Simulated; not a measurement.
Al2O3 (space group Cmc2_1)

```
Al2O3
1.0
    4.81736    -2.73388     0.00000
    4.81736     2.73388     0.00000
    0.00000     0.00000     4.88919
Al O
4 6
Direct
  0.99357   0.67106   0.43107
  0.00643   0.32894   0.93107
  0.32894   0.00643   0.43107
  0.67106   0.99357   0.93107
  0.78072   0.21928   0.99227
  0.21928   0.78072   0.49227
  0.89855   0.65930   0.08666
  0.10145   0.34070   0.58666
  0.34070   0.10145   0.08666
  0.65930   0.89855   0.58666
```

The atoms are displaced by Q × the pattern below (from a DFPT mode at Γ, largest move 1; Q in Å), at fixed cell.

```json
[
 {"atom": "Al1", "x": "-0.815", "y": "0.137", "z": "-0.563"},
 {"atom": "Al2", "x": "-0.815", "y": "0.137", "z": "0.563"},
 {"atom": "Al3", "x": "0.815", "y": "0.137", "z": "-0.563"},
 {"atom": "Al4", "x": "0.815", "y": "0.137", "z": "0.563"},
 {"atom": "O5", "x": "0.000", "y": "-0.536", "z": "-0.747"},
 {"atom": "O6", "x": "0.000", "y": "-0.536", "z": "0.747"},
 {"atom": "O7", "x": "-0.009", "y": "0.036", "z": "-0.951"},
 {"atom": "O8", "x": "-0.009", "y": "0.036", "z": "0.951"},
 {"atom": "O9", "x": "0.009", "y": "0.036", "z": "-0.951"},
 {"atom": "O10", "x": "0.009", "y": "0.036", "z": "0.951"}
]
```

Method: LDA (plane waves to 420 eV, PAW, scalar-relativistic). k mesh 7×7×7 (Γ-centred), Fermi-Dirac smearing 0.05 eV. The energy includes the smearing's −TS. Al2O3 was relaxed with its symmetry unable to fall. This structure of Al2O3 comes from the Materials Project and wasn't matched to a measured cell, so whether it has been observed is unchecked; the measured ambient cells at hand have space group No. 167. ΔE is measured from the undisplaced structure.

The scan covers Q from -0.180 to 0.180 Å in 13 points.

Problem. Is the energy the same for equal positive and negative displacements?

Solution. Even: the same for both signs.

Problem. Which space group does the distorted structure have?

Solution. Cm (No. 8), lowered from Cmc2_1.

Problem. Is this a single well or a double well?

Solution. A single well with its minimum at or next to zero displacement.

Problem. What is the energy change at Q = 0.180 Å?

Solution. 4236 meV/cell.

Problem. What harmonic wavenumber does the curvature at Q = 0 give?

Solution. 608 cm⁻¹.

(A displaced cell: forces are minus the slopes of the energy, force constants its curvatures, and phonons follow from these.)
